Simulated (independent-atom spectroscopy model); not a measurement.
**SrEuHfZrO₆: electron backscattering and penetration**

Material: SrEuHfZrO₆, density 6.953 g/cm³ (from a DFT-relaxed cell). Simulated by single-scattering Monte Carlo in a thick homogeneous target (6000 tracks per energy, so values carry statistical noise): Dirac partial-wave elastic cross sections of free atoms and continuous slowing down by the Joy-Luo formula, without straggling or secondary electrons. Tracks are followed down to 3 % of the beam energy or 100 eV, whichever is larger.

Beam tilt 0° from the normal.

| beam (keV) | backscatter coefficient | mean exit energy / beam energy | depth holding 99 % of tracks (nm) | median deposition depth (nm) | radius holding 90 % of exits (nm) |
| --- | --- | --- | --- | --- | --- |
| 5 | 0.34 | 0.72 | 160 | 47 | 77 |
| 15 | 0.36 | 0.73 | 870 | 250 | 470 |
| 20 | 0.37 | 0.73 | 1300 | 400 | 720 |

Run: 1.4 s of CPU time on 1 thread of Intel(R) Xeon(R) Processor @ 2.60GHz (shared host), peak memory 0.87 GiB.
